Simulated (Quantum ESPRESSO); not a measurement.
Field gradients of Li$_{2}$SnF$_{6}$ from PBE PAW (JTH datasets; density from pw.x of a modified build of Quantum ESPRESSO, gradients reconstructed from it by a script). The input of pw.x:

```
&CONTROL
  calculation = 'scf'
  prefix = 'x'
  pseudo_dir = './pseudo'
  outdir = './out'
  tprnfor = .true.
/
&SYSTEM
  ibrav = 0
  nat = 9
  ntyp = 3
  ecutwfc = 45
  ecutrho = 180
  occupations = 'fixed'
  nbnd = 35
/
&ELECTRONS
  conv_thr = 1e-11
/
ATOMIC_SPECIES
Li 6.940 Li.GGA_PBE-JTH.UPF
Sn 118.710 Sn.GGA_PBE-JTH.UPF
F 18.998 F.GGA_PBE-JTH.UPF
CELL_PARAMETERS angstrom
    4.909509835397     0.000000000000     0.000000000000
   -2.454754917699     4.251760237584     0.000000000000
    0.000000000000     0.000000000000     4.538040000000
ATOMIC_POSITIONS crystal
Li     0.666667000000     0.333333000000     0.500000000000
Li     0.333333666667     0.666666333333     0.500000000000
Sn     0.000000333333    -0.000000333333     0.000000000000
F      0.328462250000     0.328461583333     0.246241851372
F      0.671538416667     0.671537750000     0.753758148628
F      0.671538416667    -0.000000333333     0.246241851372
F      0.328462250000    -0.000000333333     0.753758148628
F      0.000000333333     0.671537750000     0.246241851372
F      0.000000333333     0.328461583333     0.753758148628
K_POINTS automatic
5 5 5 0 0 0
```
The cell was made here from a computed Materials Project entry: F4 and its equivalents moved by 0.04 Å along (-0.04, -0.07, -1.00), space group kept. The parent is Li2SnF6 in P-31m; whether this form has been observed was not checked. Stability against distortions was not tested.

Vzz is the sum of three terms, each taken along its main axis: the smooth valence density, the ions (nucleus and frozen core) with the augmentation charges of all other spheres, and the all-electron minus smooth density in the atom's own sphere. The split hangs on the datasets.  Cores are frozen. Against all-electron runs on small test molecules, this scheme's |Vzz| missed by −6 to +4 % (−29 % in KF) on F.

| site | smooth valence density | ions and other spheres | own sphere | Vzz (a.u.) |
|---|---|---|---|---|
| F (atoms 4, 5, 6, 7, 8, 9) | -0.082 | 0.308 | … | … |

Question: Complete the blanks.

Answer: 
- F (atoms 4, 5, 6, 7, 8, 9), own sphere: 1.036
- F (atoms 4, 5, 6, 7, 8, 9), Vzz (a.u.): 1.262
